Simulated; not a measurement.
## AlFe: from a starting cell to a relaxed one

The start is a relaxed AlFe cell, doubled along one cell vector, shaken by Gaussian noise of σ = 0.08 Å a coordinate. The structure is fully relaxed (lattice and positions, P = 0) with PBE (plane waves to 420 eV, PAW, scalar-relativistic). The first steps use a coarse 13×13×4 k-mesh.

Input geometry:
```yaml
crystal:
  lattice:
    - [1.32792, -4.61474, 0.00000]
    - [1.32792, 4.61474, 0.00000]
    - [0.00000, 0.00000, 8.37425]
  atoms:
    - { symbol: Al, position: [0.90947, 0.10778, 0.34851] }
    - { symbol: Al, position: [0.90700, 0.08703, 0.86448] }
    - { symbol: Al, position: [0.13476, 0.96991, 0.13094] }
    - { symbol: Al, position: [0.12048, 0.91355, 0.63093] }
    - { symbol: Fe, position: [0.61603, 0.31847, 0.36669] }
    - { symbol: Fe, position: [0.66771, 0.37326, 0.87257] }
    - { symbol: Fe, position: [0.37630, 0.67353, 0.12169] }
    - { symbol: Fe, position: [0.32717, 0.62101, 0.63592] }
```
Spin-polarised start, with parallel moments on Fe.

Question: How large is the pressure on the unrelaxed cell, and of which sign?

Answer: +3.0 GPa (positive: the cell is compressed).

Question: How much energy is released per atom?

Answer: 0.26 eV/atom.

Question: How does the volume change?

Answer: -7.4 %, from 12.83 to 11.88 Å³/atom.

Question: Does it find its way back to the structure it was made from?

Answer: It does not go back: it reaches Pm-3m (No. 221), CsCl type, 0.16 eV/atom below the parent.

Question: How do the shortest distances between atoms change?

Answer: The closest pairs of elements (up to four, under 3.6 Å), start → end: Al–Fe 2.31 → 2.49 Å; Al–Al 2.48 → 2.87 Å; Fe–Fe 2.66 → 2.87 Å.

Question: Is the relaxed structure metallic? Give its gap.

Answer: Zero (metallic).

Question: What magnetic moments remain?

Answer: Net 0.35 μB/atom, ferromagnetic.

Question: What does it relax into? Give the structure.

Answer: 
```cif
data_AlFe
_chemical_formula_sum 'Al1 Fe1'
_space_group_name_H-M_alt 'Pm-3m'
_space_group_IT_number 221
_space_group_name_Hall '-P 4 2 3'
_cell_length_a 2.87475
_cell_length_b 2.87475
_cell_length_c 2.87475
_cell_angle_alpha 90.000
_cell_angle_beta 90.000
_cell_angle_gamma 90.000
loop_
_atom_site_label
_atom_site_type_symbol
_atom_site_symmetry_multiplicity
_atom_site_Wyckoff_symbol
_atom_site_fract_x
_atom_site_fract_y
_atom_site_fract_z
_atom_site_occupancy
Al1 Al 1 a 0.00000 0.00000 0.00000 1
Fe1 Fe 1 b 0.50000 0.50000 0.50000 1
```

Final values are on a 16×16×16 k-mesh of the relaxed cell. Spin state reached: ferromagnetic (net 0.35 μB/atom), from parallel starting moments; other spin orders were not run from this start.

Of the parent cell (Cmcm (No. 63)): it is a generated cell of AlFe: the first start was made by placing the elements on the sites of a structure type, and the end was not matched to a known phase here, so it may be hypothetical. Known forms of AlFe include space group No. 221.
